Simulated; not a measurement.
Al in space group Fd-3m (No. 227; Al on 8a, Al on 16d) under volume change, the unnamed program at the PBEsol level (PAW), scaled uniformly.

```tsv
V (Å³/atom)	E − E(relaxed) (meV/atom)	P (GPa)
15.550	36.1	8.19
16.063	15.1	5.00
16.576	3.6	2.29
17.088	0.0	0.00
17.601	?	?
18.114	?	?
18.626	25.6	-4.90
```

**Question.** What belongs in the gaps?

**Answer.** 
- 17.601, E − E(relaxed) (meV/atom): 3.2
- 17.601, P (GPa): -1.93
- 18.114, E − E(relaxed) (meV/atom): 12.0
- 18.114, P (GPa): -3.55

**Question.** What does a third-order Birch–Murnaghan fit give for V₀, B₀ and B′?

**Answer.** V₀ = 17.09 Å³/atom, B₀ = 69.7 GPa, B′ = 4.7.

The start of the workflow was typed in or built on a structure type; neither database checked (COD, Materials Project) lists it. It is not the phase usual at ambient conditions (space group No. 225). The PBEsol relaxation kept the symmetry of its start. At this level the phase is dynamically unstable (imaginary phonons).

Potentials: the earlier of the program's two PAW sets. The files were generated under PBE; for other functionals the program regenerates the frozen cores, and for LDA and PBEsol the local potential too.
